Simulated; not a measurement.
Relaxed SiS$_{2}$ (SiS2 type, space group Ibam):

```yaml
crystal:
  lattice:
    - [-3.18296, 5.55665, 2.79625]
    - [3.18296, -5.55665, 2.79625]
    - [3.18296, 5.55665, -2.79625]
  atoms:
    - { symbol: S, position: [0.89628, 0.81848, 0.71476] }
    - { symbol: S, position: [0.39628, 0.68152, 0.07780] }
    - { symbol: S, position: [0.60372, 0.31848, 0.92220] }
    - { symbol: S, position: [0.10372, 0.18152, 0.28524] }
    - { symbol: Si, position: [0.75000, 0.75000, 0.00000] }
    - { symbol: Si, position: [0.25000, 0.25000, 0.00000] }
```

In this cell atom 1 (S, nearest neighbour Si at 2.149 Å; its periodic images, 5.6 Å or more away, move with it) is moved by s along Cartesian z, unit vector (0.000, 0.000, 1.000); all other atoms and the cell stay fixed.

These are PBE (plane waves to 420 eV, PAW, scalar-relativistic) values and carry that method's errors. k mesh 6×6×6 (Γ-centred), Fermi-Dirac smearing 0.05 eV. E stands for the smeared free energy. SiS2 was relaxed with its symmetry unable to fall. This is the chain structure of real SiS2, but PBE without a dispersion correction barely binds the chains to each other, so the relaxed cell is far too large. ΔE is measured from the undisplaced structure.

```
s (Å)   ΔE (meV/cell)
------  -------------
-0.210          244.2
-0.168          156.3
-0.126       withheld
-0.084           39.1
-0.042            9.8
0.000             0.0
0.042             9.8
0.084            39.1
0.126        withheld
0.168           156.3
0.210           244.2
```

Task: Fit an even polynomial form (powers 2, 4) to the given rows and predict ΔE at s = 0.126.

Result: Least squares on the 9 given rows: ΔE = (5540)·s² + (-60.48)·s⁴, in meV/cell with s in Å; root-mean-square residual 0.02 meV/cell. At 0.126 the fit gives 87.9 meV/cell; the calculation gives 87.9 meV/cell, the same to the digits shown. The quadratic term alone would give 88.0 meV/cell.

(For displaced atoms, the force is minus the slope of the energy, and its curvature is a force constant, which sets phonon frequencies.)
